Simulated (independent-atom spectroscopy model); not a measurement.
## Y₃Co₁₃B₂: ion backscattering

Material: Y₃Co₁₃B₂, density 7.517 g/cm³ (from a DFT-relaxed cell). Calculated for a thin film: kinematic factor at the mean atomic weight, Rutherford cross section in the laboratory frame with L'Ecuyer screening, area = atoms × cross section. Energy loss, isotope splitting and nuclear resonances are left out, resolution is ideal, and atoms about as light as the ion give no peak.

Conditions: 2 MeV ⁴He ions, scattering angle 160°.

| energy (keV) | assignment | relative intensity | kinematic factor | cross section (b/sr) |
| --- | --- | --- | --- | --- |
| 442 | B | 0.40 | 0.2209 | 0.0261 |
| 1536 | Co | 100.0 | 0.7681 | 0.991 |
| 1679 | Y | 48.3 | 0.8396 | 2.07 |

Q: How do the shares of the listed intensity compare with the atomic fractions?

A: Co: 67.3 % of the intensity, 72.2 % of the atoms; Y: 32.5 % of the intensity, 16.7 % of the atoms; B: 0.3 % of the intensity, 11.1 % of the atoms. The Rutherford cross section grows roughly as Z².
